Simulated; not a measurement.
A distorted cell of TiPbO3 (cubic perovskite):

```yaml
crystal:
  lattice:
    - [3.74259, 0.00000, 0.00000]
    - [0.00000, 3.74259, 0.00000]
    - [0.00000, 0.00000, 3.74259]
  atoms:
    - { symbol: Pb, position: [0.00000, 0.00000, 0.00000] }
    - { symbol: Ti, position: [0.50000, 0.50000, 0.50000] }
    - { symbol: O, position: [0.00000, 0.50000, 0.50000] }
    - { symbol: O, position: [0.50000, 0.50000, 0.00000] }
    - { symbol: O, position: [0.50000, 0.00000, 0.50000] }
```

The numbers are results of PBE (plane waves to 420 eV, PAW, scalar-relativistic), not measurements. k mesh 8×8×8 (Γ-centred), Fermi-Dirac smearing 0.05 eV. Energies are smeared free energies. Compression counts positive. Spin-orbit coupling is left out, though Pb is heavy. The PAW data are the program's earlier set. This is a high-temperature form of TiPbO3. TiPbO3 is run without spin polarisation. TiPbO3 was relaxed with its symmetry unable to fall.

**Question.** What is the stress tensor (GPa)?

**Answer.** 
```
   44.5      0.0      0.0
    0.0     44.5      0.0
    0.0      0.0     44.5
```
The pressure, a third of the trace, is 44.5 GPa.

**Question.** It is the relaxed cell scaled evenly to V/V₀ = 0.840, atoms relaxed where free. What is its energy relative to the relaxed cell?

**Answer.** 236.8 meV/atom.

(A scan under strain: stresses follow from slopes of the energy per volume, elastic moduli from its curvatures.)
